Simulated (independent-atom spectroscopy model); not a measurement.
## X-ray reflectivity of Co / Sn / SiO₂

Calculated: specular X-ray reflectivity by Parratt recursion with Névot-Croce roughness and Henke factors; no beam divergence or background; θ is the grazing angle of incidence, not 2θ. Photon energy 8047.8 eV; layers from the top.

```
layer  density (g/cm³)  thickness (nm)  roughness of its top (nm)
   Co             8.11            29.2                        0.8
   Sn             6.28            25.7                       0.23
 SiO₂              2.2       substrate                       0.15
```

```
θ (°)  log₁₀ R
 0.07    -0.02
 0.09    -0.03
 0.11    -0.04
 0.13    -0.05
 0.15    -0.06
 0.17    -0.07
 0.19    -0.08
 0.21    -0.09
 0.23    -0.10
 0.25    -0.11
 0.27    -0.13
 0.29    -0.15
 0.31    -0.18
 0.33    -0.22
 0.35    -0.29
 0.37    -0.40
 0.39    -0.59
 0.41    -0.80
 0.43    -0.96
 0.45    -1.06
 0.47    -1.31
 0.49    -1.49
 0.51    -1.44
 0.53    -1.59
 0.55    -1.68
 0.57    -1.75
 0.59    -2.08
 0.61    -2.12
 0.63    -1.91
 0.65    -2.04
 0.67    -2.32
 0.69    -2.28
 0.71    -2.39
 0.73    -2.79
 0.75    -2.52
 0.77    -2.32
 0.79    -2.52
 0.81    -2.96
 0.83    -2.83
 0.85    -2.83
 0.87    -3.25
 0.89    -3.03
 0.91    -2.71
 0.93    -2.83
 0.95    -3.44
 0.97    -3.51
 0.99    -3.19
 1.01    -3.45
 1.03    -3.70
 1.05    -3.18
```

The reflectivity stays below one half from 0.37° on. Away from its ends the grid shows 8 minima deeper than 0.02 in log₁₀ R, and log₁₀ R is -3.2 at 1.05°.
